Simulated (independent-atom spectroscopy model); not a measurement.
## Lu₂CCl₂: calculated X-ray and electron spectroscopy data

Density 7.049 g/cm³ (from a DFT-relaxed cell); formula mass 433 g/mol; mass fractions Lu 80.8 %, C 2.8 %, Cl 16.4 %.

**Electron mean free paths.** Computed with TPP-2M (inelastic) and free-atom Dirac partial waves (elastic, transport); the effective attenuation length for overlayers is L = λ(1 − 0.738 ω) with albedo ω = λ/(λ + λ_tr). The TPP-2M gap parameter is set to 0, which shortens the paths if the solid is an insulator. Both formulas are extrapolated above 2 keV.

TPP-2M valence count per formula unit: 36; free-electron plasmon energy 22.1 eV.

```csv
energy (eV),inelastic λ (nm),elastic (nm),transport (nm),albedo,attenuation length (nm)
100,0.485,0.293,1.13,0.300,0.378
188,0.613,0.429,1.90,0.244,0.503
300,0.794,0.565,2.48,0.243,0.652
1000,1.82,1.11,5.88,0.237,1.51
2100,3.24,1.70,13.5,0.193,2.78
3000,4.32,2.11,21.2,0.169,3.78
5000,6.56,2.90,42.4,0.134,5.91
8000,9.71,3.93,83.4,0.104,8.96
```

**Electron-excited X-ray lines.** Simulated for a thin foil from relativistic binary-encounter-Bethe cross sections with tabulated yields, Coster-Kronig feeding and branching; no absorption or detector response. Only a fixed set of main lines is modelled (Kα, Kβ; from Sc Lℓ, Lη, Lα, Lβ1-4,6,15, Lγ1-3; from Gd Mα and Mβ, which are rough), and Siegbahn partners within 80 eV are merged at their weighted mean. Lines under 0.5 % are left out.

Conditions: 200 keV beam, spectrum up to 20 keV.

Peaks as energy (keV) (assignment, relative intensity): 0.277 (C Kα1,2, 11.3), 1.582 (Lu Mα1,2, 100.0), 1.633 (Lu Mβ, 27.8), 2.622 (Cl Kα1,2, 55.5), 2.816 (Cl Kβ1,3, 4.5), 6.753 (Lu Lℓ, 2.5), 7.650 (Lu Lα1,2, 55.8), 7.857 (Lu Lη, 0.65), 8.607 (Lu Lβ4, 4.7), 8.709 (Lu Lβ1, 24.1), 8.738 (Lu Lβ6, 0.59), 8.847 (Lu Lβ3, 6.1), 9.048 (Lu Lβ2,15, 9.6), 10.144 (Lu Lγ1, 4.3), 10.490 (Lu Lγ2,3, 2.7).

**Core-loss edges.** Calculated core-loss signals from Born partial cross sections, each subshell integrated from its own tabulated edge; fine structure, white lines and giant resonances are missing. Listed are K, p, d and f edges from 35 to 3200 eV; where a pair is split by more than 0.35 of the window only the lower edge is given, and overlap of windows is ignored.

Conditions: 80 keV beam, collection semi-angle 10 mrad, window 100 eV.

```csv
edge (eV),assignment,relative intensity,cross section (b)
196,"Lu N4,5",18.1,7700
200,"Cl L2,3",100.0,42600
284,C K,7.0,5960
359,Lu N3,3.5,1510
1589,Lu M5,0.46,194
2024,Lu M3,0.065,27.7
```

**Photoelectron survey.** Simulated survey. Each area is atoms × Dirac-Hartree-Slater cross section × dipole angular factor (unpolarised light) × TPP-2M mean free path, with flat transmission and tabulated elemental binding energies, so there are no chemical shifts. The TPP-2M gap parameter is set to 0, which shortens the paths if the solid is an insulator. Listed are full shells bound by more than 14 eV, with kinetic energy above 150 eV and area above 1 % of the strongest (a doublet is listed only if both partners pass the cuts on binding and kinetic energy, and then whole if its stronger partner passes 1 %); Auger lines and the 2s levels of N, O and F are left out, and shallow levels are bands in real solids.

Conditions: photon energy 1486.7 eV, 60° between source and analyser.

| binding energy (eV) | assignment | relative intensity |
| --- | --- | --- |
| 18.0 | Cl 3s | 2.5 |
| 26.7 | Lu 5p3/2 | 8.5 |
| 33.6 | Lu 5p1/2 | 4.0 |
| 57.3 | Lu 5s | 4.3 |
| 196.3 | Lu 4d5/2 | 100.0 |
| 200.0 | Cl 2p3/2 | 17.6 |
| 202.0 | Cl 2p1/2 | 9.0 |
| 206.1 | Lu 4d3/2 | 68.9 |
| 270.0 | Cl 2s | 20.1 |
| 284.2 | C 1s | 5.8 |
| 359.2 | Lu 4p3/2 | 51.9 |
| 412.4 | Lu 4p1/2 | 21.4 |
| 506.8 | Lu 4s | 17.5 |
